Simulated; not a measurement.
SrRuO₃:
```cif
data_O3RuSr
_chemical_formula_sum 'Sr1 Ru1 O3'
_space_group_name_H-M_alt 'P 1'
_space_group_IT_number 1
_cell_length_a 3.91133
_cell_length_b 3.91133
_cell_length_c 3.91133
_cell_angle_alpha 90.000
_cell_angle_beta 90.000
_cell_angle_gamma 90.000
loop_
_space_group_symop_operation_xyz
  'x, y, z'
loop_
_atom_site_label
_atom_site_type_symbol
_atom_site_fract_x
_atom_site_fract_y
_atom_site_fract_z
_atom_site_occupancy
Sr1 Sr 0.00000 0.00000 0.00000 1
Ru1 Ru 0.50000 0.50000 0.50000 1
O1 O 0.50000 0.50000 0.00000 1
O2 O 0.50000 0.00000 0.50000 1
O3 O 0.00000 0.50000 0.50000 1
```
The run is spin-polarised; directions of the spins, atom by atom: 0 ↑ 0 0 0.

This is the PBEsol-relaxed structure.

Task: All from the unnamed program at the PBEsol level (PAW), unless another level is named. Predict the electronic character.

Result: metallic (no gap).

Task: And the formation energy from the elements (no fitted shifts)?

Result: -1.81 eV/atom.

Task: What about the density of states at the Fermi level?

Result: 0.53 states/eV per atom (mean over ±0.08 eV).

Space group Pm-3m (cubic perovskite). The start of the workflow was typed in or built on a structure type; the Crystallography Open Database copy checked does not list it. COD files the formula under space group No. 62. Its standing as an ambient phase is unchecked. Symmetry was held in the PBEsol relaxation; its stability against distortions is not shown here. The final state is ferromagnetic, chosen from 4 collinear starts compared on coarse meshes (ties went to the first, and starts can fall back to one state), not a proven ground state. No Hubbard U is applied. The references are the lowest solids computed at this level, not always the standard phases (solids in place of the gases). Scalar-relativistic: spin–orbit coupling is off unless named, which matters more the heavier the elements.

Potentials: the earlier of the program's two PAW sets. The files were generated under PBE; for other functionals the program regenerates the frozen cores, and for LDA and PBEsol the local potential too.
